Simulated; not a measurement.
WO$_{3}$, first-principles data

WO3:
```yaml
crystal:
  lattice:
    - [3.82616, 0.00000, 0.00000]
    - [0.00000, 3.82616, 0.00000]
    - [0.00000, 0.00000, 3.82616]
  atoms:
    - { symbol: W, position: [0.00000, 0.00000, 0.00000] }
    - { symbol: O, position: [0.50000, 0.00000, 0.00000] }
    - { symbol: O, position: [0.00000, 0.00000, 0.50000] }
    - { symbol: O, position: [0.00000, 0.50000, 0.00000] }
```

Space group Pm-3m (No. 221), ReO3 type; conventional cell a = 3.8262 Å, b = 3.8262 Å, c = 3.8262 Å, α = 90.00°, β = 90.00°, γ = 90.00°.

Method: plane-wave PAW PBE. The cell and atoms are relaxed at this level. Other levels are named where they apply.

### Cell and energy

```json
{
 "volume_per_atom": "14.00 Å³",
 "density": "6.87 g/cm³",
 "Formation energy from the elements (no fitted shifts)": "-2.12 eV/atom"
}
```

### Electronic structure

```json
{
 "band_gap": "0.63 eV (indirect)",
 "valence_band_maximum": "on the R–M line, 3 % of the way from R",
 "conduction_band_minimum": "at Γ",
 "smallest_direct_gap_on_the_standard_path": "1.65 eV",
 "Electron effective mass, band 1 of 3 at the edge": "20 along [100], 0.36 along [110], 0.27 along [111] (mₑ)",
 "Electron effective mass, band 2 of 3 at the edge": "0.16 along [100], 0.29 along [110], 0.23 along [111] (mₑ)",
 "Electron effective mass, band 3 of 3 at the edge": "0.16 along [100], 0.16 along [110], 0.23 along [111] (mₑ)",
 "Electron effective mass with spin–orbit coupling, band 1 of 2 at the edge": "0.44 along [100], 0.30 along [110], 0.24 along [111] (mₑ)",
 "Electron effective mass with spin–orbit coupling, band 2 of 2 at the edge": "0.15 along [100], 0.17 along [110], 0.20 along [111] (mₑ)",
 "HSE06 gap on the PBE cell": "1.65 eV",
 "Gap with spin–orbit coupling": "0.43 eV",
 "Z2 indices of the occupied bands with spin–orbit coupling": "0;(000)"
}
```

### Mechanics

```json
{
 "Bulk modulus (Birch–Murnaghan fit)": "233 GPa",
 "Pressure derivative B′": "4.5",
 "Elastic constants (relaxed ions, GPa)": "C11 = 611, C12 = 44.0, C44 = 69.2",
 "mechanical_stability": "stable (all eigenvalues of C positive)",
 "hill_bulk_and_shear_moduli": "233 and 127 GPa",
 "Young's modulus": "323 GPa",
 "Poisson's ratio": "0.27",
 "debye_temperature_from_the_elastic_constants": "591 K"
}
```

### Dielectric response

```json
{
 "Electronic dielectric constant ε∞ (DFPT)": "9.17",
 "Born charges (a third of the trace)": "W +13.25, O -4.42 e"
}
```

### Phonons

```json
{
 "Highest zone-centre frequency (without LO–TO term)": "552 cm^-1",
 "zone_centre_stability": "unstable, softest mode 304i cm⁻¹",
 "dynamical_stability_on_the_path": "unstable, down to 318i cm⁻¹"
}
```

### Charges

```json
{
 "bader_charges": "W +3.11, O -1.04 e"
}
```

A made-up cell: these elements were put on the sites of a structure type; the Crystallography Open Database copy checked does not list it. COD files the formula under space group No. 2, 14, 62, 129, 130, 191. Whether it is the stable phase at ambient conditions was not checked. The PBE relaxation kept the symmetry of its start. No spin polarisation was allowed. No Hubbard U is applied. The references are the lowest solids computed at this level, not always the standard phases (solids in place of the gases). Scalar-relativistic: spin–orbit coupling is off unless named, which matters more the heavier the elements.

Potentials: the later of the program's two PAW sets.
